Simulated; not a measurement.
A starting guess for Gd:

```
CELL_PARAMETERS angstrom
      3.64000     0.00000     0.00000
     -1.82000     3.15233     0.00000
      0.00000     0.00000     5.78032
ATOMIC_POSITIONS crystal
  Gd 0.33333 0.66667 0.75000
  Gd 0.66667 0.33333 0.25000
```
Starting moments (μB, in the order of the atoms Gd Gd): 7.0 7.0.

What pressure does DFT-PBE+D3(BJ) with PAW potentials find here?

-1.7 GPa.

Cell and atoms are relaxed under the start's symmetry. What changes?

The volume shrinks by 5.1 % and the energy changes by -10 meV/atom; space group P6_3/mmc. Structure at the end of this first relaxation, on a coarse k-mesh:
```
CELL_PARAMETERS angstrom
      3.56915     0.00000     0.00000
     -1.78458     3.09098     0.00000
      0.00000     0.00000     5.70724
ATOMIC_POSITIONS crystal
  Gd 0.33333 0.66667 0.75000
  Gd 0.66667 0.33333 0.25000
```

The PBE+D3(BJ) relaxation kept the symmetry of its start, as lowered by the spin order. The runs shown start from the moments given; the last run of the workflow is antiferromagnetic, chosen from 5 collinear starts compared on coarse meshes (ties went to the first, and starts can fall back to one state), not a proven ground state. Textbook magnetic order: ferromagnetic. The 4f shell is in the valence, and the state reached may lie above the lowest one. No Hubbard U is applied. The pairwise dispersion correction was not fitted to metals. Spin–orbit coupling is left out wherever it is not named.

Potentials: the later of the program's two PAW sets.
